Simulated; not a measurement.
GeF4 in space group I-43m (No. 217; F on 8c, Ge on 2a) at seven volumes, the unnamed program at the PBE level (PAW), the cubic cell scaled and held fixed, the atoms relaxed at each. One row is withheld.

```csv
V (Å³/atom),P (GPa),gap on the k-mesh (eV)
18.129,0.41,5.56
18.727,0.22,5.61
19.325,0.15,5.66
19.922,0.01,5.70
20.520,?,?
21.118,-0.12,5.79
21.715,-0.16,5.82
```

Problem. Fit the shown pressures and predict the withheld one.

Solution. P = (3/2)B₀(x^(7/2) − x^(5/2))[1 + (3/4)(B′ − 4)(x − 1)] with x = (V₀/V)^(2/3). Least squares on the six rows gives V₀ = 20.071 Å³/atom, B₀ = 2.8 GPa, B′ = 7.25. At V = 20.520, x = 0.9854 and P = -0.06 GPa. The run itself gave -0.03 GPa. The shown pressures fall unevenly with volume: their numerical scatter is about as large as this difference and as the withheld value itself, so B₀ and B′ are rough.

Problem. Do the same for the gap.

Solution. A parabola in y = ln(V/V₀) gives E_g = 5.71 + (1.4)y + (-1)y² eV; at y = 0.0221 that is 5.75 eV with the unrounded coefficients. The run gave 5.75 eV.

The workflow started from an entry of the Crystallography Open Database (COD). Its standing as an ambient phase is unchecked. The cell was relaxed with PBE under the symmetry of its start; its stability against distortions is not shown here. The volume moved by 21 % from the start of the relaxation. A crystal of weakly bound molecules computed without a dispersion correction: the cell and the soft elastic constants depend strongly on that. Spin–orbit coupling is left out wherever it is not named.

Potentials: the later of the program's two PAW sets.
